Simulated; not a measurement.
ZnSnN2:
```yaml
crystal:
  lattice:
    - [1.58376, 0.91439, 5.15018]
    - [-1.58376, 0.91439, 5.15018]
    - [0.00000, -1.82877, 5.15018]
  atoms:
    - { symbol: Zn, position: [0.00000, 0.00000, 0.00000] }
    - { symbol: Sn, position: [0.50000, 0.50000, 0.50000] }
    - { symbol: N, position: [0.75356, 0.75356, 0.75356] }
    - { symbol: N, position: [0.24644, 0.24644, 0.24644] }
```

This is the r²SCAN-relaxed structure.

**Question.** All from plane-wave PAW r²SCAN, unless another level is named. Estimate the Bader charges.

**Answer.** Zn +1.21, Sn +2.14, N -1.68 e.

Space group R-3m. The start of the workflow was typed in or built on a structure type; neither database checked (COD, Materials Project) lists it. Whether it is the stable phase at ambient conditions was not checked. The r²SCAN relaxation kept the symmetry of its start; whether a distortion lowers the energy is not shown. Its formation energy is positive at this level, so the cell may be metastable or incomplete. Spin–orbit coupling is left out wherever it is not named.

Potentials: the earlier of the program's two PAW sets. The files were generated under PBE; for other functionals the program regenerates the frozen cores, and for LDA and PBEsol the local potential too.
